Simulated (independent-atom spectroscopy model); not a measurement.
## CsB₆H₆: X-ray fluorescence

Material: CsB₆H₆, density 1.928 g/cm³ (from a DFT-relaxed cell). Calculated with the Sherman equation for a thick sample under monochromatic light: primary fluorescence only, ideal detector. Only a fixed set of main lines is modelled (Kα, Kβ; from Sc Lℓ, Lη, Lα, Lβ1-4,6,15, Lγ1-3; from Gd Mα and Mβ, which are rough), and Siegbahn partners within 80 eV are merged at their weighted mean. Lines under 1 keV or 0.3 % are left out.

Input settings:

```yaml
task: "xrf"
elements: ["Cs", "B", "H"]
counts: [1, 6, 6]
density: 1.928   # g/cm^3
photon_energy: 30.0   # keV
incidence_angle: 90   # deg
take_off_angle: 30   # deg
```

Conditions: 30 keV photons, incidence 90°, take-off 30° from the surface.

```tsv
energy (keV)	assignment	relative intensity	depth (μm)
3.795	Cs Lℓ	2.8	8.3
4.142	Cs Lη	1.6	10
4.285	Cs Lα1,2	100.0	11
4.620	Cs Lβ1	73.6	14
4.690	Cs Lβ3,4	64.6	14
4.781	Cs Lβ6	1.1	15
4.935	Cs Lβ2,15	21.7	16
5.281	Cs Lγ1	5.6	6.7
5.549	Cs Lγ2,3	5.7	5.6
```

The depth is the 1/e sampling depth of each line in this geometry.

No peak is listed for B, H: its lines are not excited, lie outside the range or fall under the cut.
